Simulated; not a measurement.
Sc: collinear spin orders tried at one geometry (relaxed with PBE), each a single point on a coarse k-mesh and not all checked for lower states; arrows give the direction of each atom's spin.

A (↑ ↓):
```yaml
crystal:
  lattice:
    - [3.13821, 0.00000, 0.00000]
    - [0.00000, 5.43553, 0.00000]
    - [0.00000, 0.00000, 26.00000]
  atoms:
    - { symbol: Sc, position: [0.00000, 0.00000, 0.50000] }
    - { symbol: Sc, position: [0.50000, 0.50000, 0.50000] }
```

B (↑):
```yaml
crystal:
  lattice:
    - [3.13821, 0.00000, 0.00000]
    - [-1.56910, 2.71777, 0.00000]
    - [0.00000, 0.00000, 26.00000]
  atoms:
    - { symbol: Sc, position: [0.00000, 0.00000, 0.50000] }
```

**Question.** Rank these by energy (lowest first), as DFT-PBE with PAW potentials gives it.

**Answer.** B (0 meV/atom), A (127 meV/atom)

Space group P6/mmm (flat triangular-type). The layer was typed in or built on a layer type; whether it exists free-standing was not checked. It is flat by the symmetry kept. The cell was relaxed with PBE under the symmetry of its start; whether a distortion lowers the energy is not shown. The runs shown start from the spins given; the last run of the workflow is ferromagnetic, chosen from 2 collinear starts compared on coarse meshes (ties went to the first, and starts can fall back to one state), not a proven ground state.

Potentials: the later of the program's two PAW sets.
